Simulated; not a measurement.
**How far is this ScGa3 from the hull?**

Computed with DFT PBE, scalar-relativistic, plane waves, PAW. Settings: cutoff 420 eV, Γ-centred meshes spaced at most about 0.3 Å⁻¹, and about 0.25 Å⁻¹ or finer for metals (2π included), Gaussian smearing. No spin polarisation.

Energies over the elements count from the elements' standard structures at the same level, with no fitted energy shifts.

Temperature and zero-point effects are left out.

The competitors are the elements and 7 reference phases of this chemical system (from databases or known types: Sc3Ga, Sc3Ga2, Sc3Ga5, Sc5Ga3, ScGa, ScGa2, ScGa3), relaxed at the same level; other known phases may be missing.

The candidate was reached from: random cell.

```yaml
crystal:
  lattice:
    - [3.47209, 0.00000, 0.00000]
    - [0.00000, 3.47209, 0.00000]
    - [0.00000, 0.00000, 6.15977]
  atoms:
    - { symbol: Sc, position: [0.50000, 0.50000, 0.50000] }
    - { symbol: Ga, position: [0.50000, 0.50000, 0.00000] }
    - { symbol: Ga, position: [0.00000, 0.00000, 0.77206] }
    - { symbol: Ga, position: [0.00000, 0.00000, 0.22794] }
```

Problem. Where does it stand against these competitors?

Solution. Not the lowest form: another structure of the same formula lies lower. Its formation energy is -0.300 eV/atom. The lowest competing phase at this composition is this:

```tsv
phase	space group	source	share of atoms	ΔE_f (eV/atom)
ScGa3	Pm-3m (No. 221)	COD	1.0000	-0.498
```

The candidate lies 198 meV/atom above this phase. The candidate matches no cell in the subsets of the Crystallography Open Database and the Materials Project at hand. It is metastable at best. Whether it is a true minimum wasn't tested by phonons.
